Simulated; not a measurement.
A run. Input:

Input:
```yaml
crystal:
  lattice:
    - [1.6600249899, -5.0810038526, 0.0]
    - [1.6600249899, 5.0810038526, 0.0]
    - [0.0, 0.0, 4.169557541]
  atoms:
    - { symbol: P, position: [0.3933262951, 0.6066737049, 0.571840107] }
    - { symbol: P, position: [0.6066737049, 0.3933262951, 0.428159893] }
    - { symbol: P, position: [0.8933262951, 0.1066737049, 0.928159893] }
    - { symbol: P, position: [0.1066737049, 0.8933262951, 0.071840107] }
kpoints:
  mp_grid: { grid: [13, 13, 10] }
basis: { xc_grid: 2 }
hamiltonian:
  xc: pbe
  dispersion: d3bj
  pseudopotentials: { kind: paw }
scf:
  occupations: { method: gaussian, width: 0.05 }
relax:
  f_tol: 0.002
  max_steps: 60
  cell: { stress_tol: 0.015 }
output: { eigenvalues: true }
```

Output (shortened):

```
Pseudopotential: P, paw, valence charge 5
Functional definition: PBE
Crystal: 4 atoms, lattice volume = 70.337 Å³
Basis set: ecut = 420 eV, 1373 PW (Γ), exchange–correlation on 72×72×60 points (8 copies of the dense FFT grid, shifted against one another)
Bands: 14, of which v1, the nominal top of the filled ones, is band 10 counted from 1 (9 counted from 0)
Symmetry: 8 space group operations
Space group: Cmce (ITA 64), of the structure as read, at distance tolerance 4.1e-5 Å
k-points: 294 of 1690
SCF iter   1: F=—  HF=-3024.160600 eV  |F-HF|=—  |Δ(HF+E_count)|=         —  Δρ=2.53e-3  dr2=2.77e-3  ethr=1.77e-3  ⟨swp⟩=7.5  Hψ=30084  notcnv=0
preconditioner: auto → Kerker (q_TF=auto, 2.212 Å⁻¹)
SCF iter   2: F=—  HF=-3024.160230 eV  |F-HF|=—  |Δ(HF+E_count)|=   3.70e-4  Δρ=1.50e-3  dr2=1.18e-3  ethr=1.39e-5  ⟨swp⟩=2.3  Hψ=9556  notcnv=0
SCF iter   3: F=—  HF=-3024.160325 eV  |F-HF|=—  |Δ(HF+E_count)|=   9.48e-5  Δρ=2.50e-4  dr2=4.43e-5  ethr=5.92e-6  ⟨swp⟩=2.0  Hψ=6094  notcnv=0
SCF iter   4: F=—  HF=-3024.160334 eV  |F-HF|=—  |Δ(HF+E_count)|=   9.92e-6  Δρ=1.20e-4  dr2=9.13e-6  ethr=2.22e-7  ⟨swp⟩=2.9  Hψ=6636  notcnv=0
SCF iter   5: F=—  HF=-3024.160337 eV  |F-HF|=—  |Δ(HF+E_count)|=   2.55e-6  Δρ=1.68e-5  dr2=2.47e-7  ethr=4.57e-8  ⟨swp⟩=2.1  Hψ=6253  notcnv=0
SCF iter   6: F=-3024.160337 eV  HF=-3024.160337 eV  |F-HF|=2.70e-8  |Δ(HF+E_count)|=   6.18e-8  Δρ=5.19e-6  dr2=4.10e-8  ethr=5.00e-10  ⟨swp⟩=7.0  Hψ=22636  notcnv=0
SCF 1 converged in 6 iterations: F = -3024.160337 eV  dr2 = 4.10e-8
relax step   1: F+E_penalty+E_count = -3024.16033707 eV  Δ(F+E_penalty+E_count) = +0.000e0 eV  max|allowed force component| = 1.454e-2 eV/Å  Δτ_max = 0.0000 Å  P = +0.069 GPa  Ω = 70.337 Å³  (6 SCF iters, dr2 threshold 1.00e-7 eV, accepted)
Crystal: 4 atoms, lattice volume = 70.797 Å³
Basis set: ecut = 420 eV, 1389 PW (Γ), exchange–correlation on 72×72×60 points (8 copies of the dense FFT grid, shifted against one another)
iter 1 solved again at ethr=1.20e-6 eV; its pass at ethr=3.10e-3 eV (dr2=2.41e-4 eV) is discarded
SCF iter   1: F=—  HF=-3024.160365 eV  |F-HF|=—  |Δ(HF+E_count)|=         —  Δρ=6.55e-4  dr2=2.41e-4  ethr=1.20e-6  ⟨swp⟩=3.3  Hψ=34469  notcnv=0
preconditioner: auto → Kerker (q_TF=auto, 2.210 Å⁻¹)
SCF iter   2: F=—  HF=-3024.160338 eV  |F-HF|=—  |Δ(HF+E_count)|=   2.70e-5  Δρ=3.80e-4  dr2=8.42e-5  ethr=1.20e-6  ⟨swp⟩=1.1  Hψ=4141  notcnv=0
SCF iter   3: F=—  HF=-3024.160338 eV  |F-HF|=—  |Δ(HF+E_count)|=   4.69e-7  Δρ=4.26e-5  dr2=1.04e-6  ethr=4.21e-7  ⟨swp⟩=2.3  Hψ=6485  notcnv=0
SCF iter   4: F=-3024.160338 eV  HF=-3024.160338 eV  |F-HF|=8.78e-8  |Δ(HF+E_count)|=   2.86e-7  Δρ=1.00e-5  dr2=1.42e-7  ethr=7.44e-10  ⟨swp⟩=8.6  Hψ=24215  notcnv=0
SCF 2 converged in 4 iterations: F = -3024.160338 eV  dr2 = 1.42e-7
relax step   2: F+E_penalty+E_count = -3024.16033804 eV  Δ(F+E_penalty+E_count) = -9.752e-7 eV  max|allowed force component| = 1.678e-2 eV/Å  Δτ_max = 0.0067 Å  P = -0.067 GPa  Ω = 70.797 Å³  energy of the carried Pulay correction = -7.064e-5 eV  (4 SCF …
Crystal: 4 atoms, lattice volume = 70.558 Å³
iter 1 solved again at ethr=2.28e-7 eV; its pass at ethr=3.10e-3 eV (dr2=4.57e-5 eV) is discarded
SCF iter   1: F=—  HF=-3024.160543 eV  |F-HF|=—  |Δ(HF+E_count)|=         —  Δρ=3.06e-4  dr2=4.53e-5  ethr=2.28e-7  ⟨swp⟩=3.4  Hψ=33424  notcnv=0
preconditioner: auto → Kerker (q_TF=auto, 2.211 Å⁻¹)
SCF iter   2: F=—  HF=-3024.160547 eV  |F-HF|=—  |Δ(HF+E_count)|=   3.36e-6  Δρ=1.77e-4  dr2=1.53e-5  ethr=2.27e-7  ⟨swp⟩=1.0  Hψ=4119  notcnv=0
SCF iter   3: F=—  HF=-3024.160545 eV  |F-HF|=—  |Δ(HF+E_count)|=   1.34e-6  Δρ=1.66e-5  dr2=1.50e-7  ethr=7.67e-8  ⟨swp⟩=2.5  Hψ=6544  notcnv=0
SCF iter   4: F=-3024.160545 eV  HF=-3024.160545 eV  |F-HF|=5.22e-9  |Δ(HF+E_count)|=   4.50e-8  Δρ=2.94e-6  dr2=1.14e-8  ethr=2.56e-10  ⟨swp⟩=8.2  Hψ=23087  notcnv=0
SCF 3 converged in 4 iterations: F = -3024.160545 eV  dr2 = 1.14e-8
relax step   3: F+E_penalty+E_count = -3024.16054541 eV  Δ(F+E_penalty+E_count) = -2.074e-4 eV  max|allowed force component| = 5.543e-3 eV/Å  Δτ_max = 0.0033 Å  P = -0.001 GPa  Ω = 70.558 Å³  energy of the carried Pulay correction = -3.393e-5 eV  (4 SCF …
Crystal: 4 atoms, lattice volume = 70.516 Å³
Basis set: ecut = 420 eV, 1381 PW (Γ), exchange–correlation on 72×72×60 points (8 copies of the dense FFT grid, shifted against one another)
iter 1 solved again at ethr=1.96e-8 eV; its pass at ethr=3.10e-3 eV (dr2=3.93e-6 eV) is discarded
SCF iter   1: F=—  HF=-3024.160555 eV  |F-HF|=—  |Δ(HF+E_count)|=         —  Δρ=9.55e-5  dr2=4.10e-6  ethr=1.96e-8  ⟨swp⟩=3.2  Hψ=33501  notcnv=0
preconditioner: auto → Kerker (q_TF=auto, 2.211 Å⁻¹)
SCF iter   2: F=—  HF=-3024.160562 eV  |F-HF|=—  |Δ(HF+E_count)|=   6.88e-6  Δρ=5.56e-5  dr2=1.47e-6  ethr=1.96e-8  ⟨swp⟩=1.0  Hψ=4116  notcnv=0
SCF iter   3: F=—  HF=-3024.160562 eV  |F-HF|=—  |Δ(HF+E_count)|=   2.17e-7  Δρ=4.94e-6  dr2=1.31e-8  ethr=7.37e-9  ⟨swp⟩=2.6  Hψ=7132  notcnv=0
SCF iter   4: F=-3024.160562 eV  HF=-3024.160562 eV  |F-HF|=9.37e-11  |Δ(HF+E_count)|=   4.26e-9  Δρ=1.02e-6  dr2=1.07e-9  ethr=2.82e-11  ⟨swp⟩=6.8  Hψ=20519  notcnv=0
SCF 4 converged in 4 iterations: F = -3024.160562 eV  dr2 = 1.07e-9
relax step   4: F+E_penalty+E_count = -3024.16056166 eV  Δ(F+E_penalty+E_count) = -1.625e-5 eV  max|allowed force component| = 2.537e-3 eV/Å  Δτ_max = 0.0008 Å  P = -0.025 GPa  Ω = 70.516 Å³  energy of the carried Pulay correction = -2.754e-5 eV  (4 SCF …
Crystal: 4 atoms, lattice volume = 70.493 Å³
iter 1 solved again at ethr=4.42e-9 eV; its pass at ethr=3.10e-3 eV (dr2=8.84e-7 eV) is discarded
SCF iter   1: F=—  HF=-3024.160559 eV  |F-HF|=—  |Δ(HF+E_count)|=         —  Δρ=3.10e-5  dr2=9.24e-7  ethr=4.42e-9  ⟨swp⟩=3.1  Hψ=32386  notcnv=0
preconditioner: auto → Kerker (q_TF=auto, 2.212 Å⁻¹)
SCF iter   2: F=—  HF=-3024.160566 eV  |F-HF|=—  |Δ(HF+E_count)|=   7.21e-6  Δρ=1.77e-5  dr2=3.07e-7  ethr=4.42e-9  ⟨swp⟩=1.2  Hψ=4467  notcnv=0
SCF iter   3: F=—  HF=-3024.160566 eV  |F-HF|=—  |Δ(HF+E_count)|=   6.33e-8  Δρ=2.44e-6  dr2=4.62e-9  ethr=1.53e-9  ⟨swp⟩=2.0  Hψ=6062  notcnv=0
SCF iter   4: F=-3024.160566 eV  HF=-3024.160566 eV  |F-HF|=4.55e-11  |Δ(HF+E_count)|=   1.32e-9  Δρ=4.27e-7  dr2=2.34e-10  ethr=1.19e-11  ⟨swp⟩=6.2  Hψ=20028  notcnv=0
SCF 5 converged in 4 iterations: F = -3024.160566 eV  dr2 = 2.34e-10
relax step   5: F+E_penalty+E_count = -3024.16056629 eV  Δ(F+E_penalty+E_count) = -4.630e-6 eV  max|allowed force component| = 1.834e-3 eV/Å  Δτ_max = 0.0003 Å  P = +0.003 GPa  Ω = 70.493 Å³  energy of the carried Pulay correction = -2.402e-5 eV  (4 SCF …
Crystal: 4 atoms, lattice volume = 70.493 Å³
iter 1 solved again at ethr=5.09e-7 eV; its pass at ethr=3.10e-3 eV (dr2=1.02e-4 eV) is discarded
SCF iter   1: F=—  HF=-3024.160584 eV  |F-HF|=—  |Δ(HF+E_count)|=         —  Δρ=4.11e-6  dr2=1.47e-9  ethr=5.09e-7  ⟨swp⟩=4.0  Hψ=43662  notcnv=0
preconditioner: auto → Kerker (q_TF=auto, 2.212 Å⁻¹)
SCF iter   2: F=—  HF=-3024.160592 eV  |F-HF|=—  |Δ(HF+E_count)|=   7.51e-6  Δρ=2.07e-6  dr2=4.40e-10  ethr=7.34e-12  ⟨swp⟩=5.0  Hψ=12258  notcnv=0
SCF iter   3: F=—  HF=-3024.160592 eV  |F-HF|=—  |Δ(HF+E_count)|=   2.63e-9  Δρ=7.98e-7  dr2=1.03e-10  ethr=2.20e-12  ⟨swp⟩=2.9  Hψ=7177  notcnv=0
SCF iter   4: F=—  HF=-3024.160592 eV  |F-HF|=—  |Δ(HF+E_count)|=  4.40e-10  Δρ=7.03e-8  dr2=7.19e-12  ethr=1.00e-12  ⟨swp⟩=2.7  Hψ=7065  notcnv=0
SCF iter   5: F=-3024.160592 eV  HF=-3024.160592 eV  |F-HF|=2.27e-12  |Δ(HF+E_count)|=  4.55e-13  Δρ=1.72e-8  dr2=1.71e-13  ethr=1.00e-12  ⟨swp⟩=8.2  Hψ=24021  notcnv=0
SCF 6 converged in 5 iterations: F = -3024.160592 eV  dr2 = 1.71e-13
relax step   6: F+E_penalty+E_count = -3024.16059195 eV  Δ(F+E_penalty+E_count) = -2.566e-5 eV  max|allowed force component| = 1.825e-3 eV/Å  Δτ_max = 0.0000 Å  P = +0.004 GPa  Ω = 70.493 Å³  stress off target by 1.49e-2 GPa  SCF on the basis re-selected at …
basis re-selected at this cell: Δ(F+E_penalty+E_count) = -2.566e-5 eV, ΔP = +0.001 GPa vs the last step
the relaxation is at rest under the 8 symmetry operations that the run kept from its start: a minimum is not shown …
SCF converged after 5 iterations
Stability not checked: this state was not tested for a lower state beside it, because too few of the mixer's solves of this state at the end of the SCF gave a …
Free energy (F): -3024.160592 eV
Harris-Foulkes:  -3024.160592 eV  (|F-HF|=2.27e-12)
Internal energy: -3024.160311 eV  (E = F + TS)
E sigma→0 (E₀):  -3024.160452 eV
Entropy (-TS):   -0.000281 eV (-0.070 meV/atom)
Fermi energy:    8.567665 eV
--- Per-component energies (eV) ---
  E_band       = 35.381039
  E_kinetic    = 281.949199
  E_local      = -223.993739  (includes V_loc(G=0)·N_el)
  E_nonlocal   = 135.728245
  E_hartree    = 57.604240
  E_xc         = -246.124314
  E_vxc        = -243.387911  (∫ρ·V_xc dr)
  E_paw        = -2277.330487  (= ΣΔE_a)
  E_vpaw       = -30.123244  (= ΣTr[D̂ρ^β])
  E_aug_tail   = 0.000013  (compensation charges beyond the density's cutoff)
  E_ewald      = -750.399921
  E_disp       = -1.593547  (pairwise vdW)
  E_smearing   = -0.000281  (= −TS)
  E_closure    =  0.000000  (closes the sum)
  Σ components = -3024.160592   (vs F -3024.160592, Δ=0.00e0)
  [band-id]    e_kinetic+e_local+e_nonlocal+2·e_hartree+e_vxc+e_vpaw+e_augmentation_tail = 35.381042   (vs E_band 35.381039, Δ=2.27e-6)
--- Forces (eV/Å), atoms counted from 1 ---
  atom   1  P      0.00000000     0.00052970     0.00182516
  atom   2  P      0.00000000    -0.00052970    -0.00182516
  atom   3  P      0.00000000     0.00052970    -0.00182516
  atom   4  P      0.00000000    -0.00052970     0.00182516
  max |Σ_I F_I| component: 1.39e-17 eV/Å
--- Stress (GPa, compression-positive) ---
        0.014929       0.000000       0.000000
        0.000000       0.000778       0.000000
        0.000000       0.000000      -0.004242
  P = ⅓ Tr σ = 0.0038 GPa (0.038 kbar)
--- Band table (eV; the first three rows and the last of 294) ---
  k-point 0: bands = ["-7.4724", "-4.1226", "-0.5885", "1.2455", "3.4471", "4.3168", "4.4518", "5.6779", "5.8702", "7.1899", "9.5839", "9.7729", "10.4266", "11.9950"]
  k-point 1: bands = ["-7.4054", "-4.1863", "-0.7356", "1.2757", "3.7069", "3.7734", "4.5025", "5.8747", "6.3353", "6.7938", "9.6188", "10.2421", "10.3828", "11.7361"]
  k-point 2: bands = ["-7.2064", "-4.4071", "-0.9659", "1.2902", "2.8979", "4.5161", "4.6502", "5.8732", "6.0413", "7.3345", "9.8626", "10.1826", "11.0767", "11.2178"]
  k-point 293: bands = ["-5.7495", "-5.7495", "-1.3566", "-1.3566", "5.3694", "5.3694", "6.0683", "6.0683", "7.3263", "7.3263", "9.8851", "9.8851", "11.3022", "11.3022"]
--- Relaxed structure (5 steps of the walk, 5 accepted, 1 SCFs on fresh bases) ---
  F+E_penalty+E_count = -3024.16059195 eV   max|allowed force component| = 1.825e-3 eV/Å   (the final SCF, on the basis selected at the relaxed cell)
  cell:  # Å, volume = 70.4931 Å³
    - [1.6615190995642597, -5.099176403021248, 1.2454403034736312e-19]
    - [1.6615190995642597, 5.099176403021248, 1.245440303473764e-19]
    - [3.128227009116837e-19, 0.0, 4.160169407458939]
  atoms:
    - { symbol: P, position: [0.393610203561931, 0.606389796438069, 0.5717026824253554] }
    - { symbol: P, position: [0.606389796438069, 0.393610203561931, 0.42829731757464473] }
    - { symbol: P, position: [0.8936102035619309, 0.106389796438069, 0.9282973175746446] }
    - { symbol: P, position: [0.106389796438069, 0.8936102035619309, 0.07170268242535534] }
```

Cost: about 2.1 core-minutes (a rough figure) on shared cores.

The PBE+D3(BJ) relaxation kept the symmetry of its start.

Potentials: the later of the program's two PAW sets.

The program is a plane-wave DFT code.
